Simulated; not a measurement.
CoGe:
```xyz
8
Lattice="5.8696 1.8780 0.0000 -5.8696 1.8780 0.0000 -0.8040 0.0000 4.8612" Properties=species:S:1:pos:R:3 pbc="T T T"
Co     0.0000     0.0000     0.0000
Co    -0.4020     0.0000     2.4306
Co     3.0276     1.8780     3.2784
Co    -3.8316     1.8780     1.5827
Ge     3.5739     1.8780     0.8859
Ge    -4.3780     1.8780     3.9752
Ge     0.5913     1.8780     1.3632
Ge    -1.3954     1.8780     3.4980
```

This is the PBE-relaxed structure.

Question: All from plane-wave PAW PBE, unless another level is named. Predict the electronic character.

Answer: metallic (no gap).

Question: Predict the formation energy from the elements (no fitted shifts).

Answer: -0.20 eV/atom.

Question: Predict the density of states at the Fermi level.

Answer: 0.55 states/eV per atom (mean over ±0.08 eV).

Space group C2/m. The workflow started from a Materials Project entry (that database holds measured and hypothetical structures alike); the Crystallography Open Database copy checked does not list it. Whether it is the stable phase at ambient conditions was not checked. Symmetry was held in the PBE relaxation; its stability against distortions is not shown here. No spin polarisation was allowed. The references are the lowest solids computed at this level, not always the standard phases. Spin–orbit coupling is left out wherever it is not named.

Potentials: the earlier of the program's two PAW sets.
